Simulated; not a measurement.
Ge (Fd-3m) was relaxed and computed twice (plane waves, PAW), once with PBEsol and once with r²SCAN.

```tsv
	run 1	run 2
cell	a = b = c = 12.686 Å, α = β = γ = 90.00°	a = b = c = 12.6030 Å, α = β = γ = 90.00°
```

Which run used which functional?

Run 1 is PBEsol, run 2 is r²SCAN.

Not the usual ambient phase: Ge, Fd-3m (Ge on 32e). All cells were relaxed under the symmetry of their starts (and spin orders); stability against distortions was not tested throughout. Scalar-relativistic: spin–orbit coupling is off unless named, which matters more the heavier the elements.

Potentials: the later of the program's two PAW sets.

The program is a plane-wave DFT code.
